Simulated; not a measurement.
K2PtTe2 (Immm) from a database structure, relaxed with r2SCAN, was run in a PAW code under altered settings. All numbers are computed, without spin polarisation but where a row says otherwise.

```
CELL_PARAMETERS angstrom
-1.99409 3.97338 5.15655
1.99409 -3.97338 5.15655
1.99409 3.97338 -5.15655
ATOMIC_POSITIONS crystal
K 0.29439 0.79439 0.50000
K 0.70561 0.20561 0.50000
Te 0.77913 0.50000 0.27913
Te 0.22087 0.50000 0.72087
Pt 0.00000 0.00000 0.00000
```

The base run's other keys:
```yaml
kpoints:
  mp_grid: { grid: [4, 4, 4] }
hamiltonian:
  xc: hse06
scf:
  occupations: { method: fixed }
  n_extra_bands: 5
```

It takes 18 iterations with 3219 plane waves at 420 eV and 18 k points, and leaves a mean stress of -0.09 GPa. The gap over this mesh is 1.546 eV. It ran on 4 threads of Arm Neoverse N1, on a shared host.

Outcomes, with energy and stress as changes against the base:
```tsv
setting	outcome	ΔF (meV/atom)	Δ mean stress (GPa)	gap on the mesh (eV)	iterations	wall time
PBE hybrid, exx coeff 0.5, omega 0.3 1/Å	converged	–	-0.8	1.881	25	2.2 min
PBE hybrid, exx coeff -0.2, unscreened	refused	–	–	–	–	0.04 s
```
A dash marks a value that wasn't obtained or can't be compared. Stress is positive in compression. The base took 110 s.

- PBE hybrid, exx coeff 0.5, omega 0.3 1/Å. That is 50 % exact exchange, screened with ω = 0.3 1/Å, against HSE06's 25 % screened at 0.208 1/Å. The mean stress moves by -0.8 GPa and the gap on the mesh by +0.335 eV (to 1.881). Totals of different functionals aren't comparable.
- PBE hybrid, exx coeff -0.2, unscreened. The input is refused before any iteration. Error: invalid value for `hamiltonian.xc.exx.coeff`: must be finite and in (0, 1]; got -0.2

No spin-orbit coupling is included; it can move band edges with weight on the heavy atoms by tenths of an eV.

The program warns that its thresholds are loose for a hybrid's stress.
